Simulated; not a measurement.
Cs₂PtC₂:
```
CELL_PARAMETERS angstrom
      5.68668     0.00000     0.00000
     -2.84334     4.92481     0.00000
      0.00000     0.00000     5.21952
ATOMIC_POSITIONS crystal
  Cs 0.33333 0.66667 0.27514
  Cs 0.66667 0.33333 0.72486
  Pt 0.00000 0.00000 0.00000
  C  0.00000 0.00000 0.37880
  C  0.00000 0.00000 0.62120
```

Relaxed with r²SCAN. Special points in fractions of this cell's reciprocal vectors: Γ (0.000, 0.000, 0.000); M (0.500, 0.000, 0.000); K (0.333, 0.333, 0.000); A (0.000, 0.000, 0.500); L (0.500, 0.000, 0.500); H (0.333, 0.333, 0.500).

Problem. List the band energies nearest the valence-band maximum at these points for r²SCAN with spin–orbit coupling (plane waves, PAW).

Solution. In eV from the valence-band maximum; about four levels below and three above (degenerate sets whole), none deeper than 8.9 eV; points with the same levels are listed once.

| k | below | above |
|---|---|---|
| Γ | -2.01 -2.01 -1.33 -1.33 | 2.15 2.15 2.96 2.96 |
| M | -1.80 -1.80 -1.40 -1.40 | 1.84 1.84 2.31 2.31 |
| K | -1.84 -1.84 -1.44 -1.44 | 2.03 2.03 2.08 2.08 |
| A | -0.42 -0.42 -0.04 -0.04 | 0.99 0.99 1.27 1.27 |
| L | -0.39 -0.39 0.00 0.00 | 1.21 1.21 1.99 1.99 |
| H | -0.43 -0.43 -0.05 -0.05 | 1.45 1.45 1.70 1.70 |

Space group P-3m1. The workflow started from a Materials Project entry (that database holds measured and hypothetical structures alike); the Crystallography Open Database files this formula in space group No. 164, but the cells were not matched. Its standing as an ambient phase is unchecked. The r²SCAN relaxation kept the symmetry of its start; whether a distortion lowers the energy is not shown. No spin polarisation was allowed.

Potentials: the later of the program's two PAW sets.
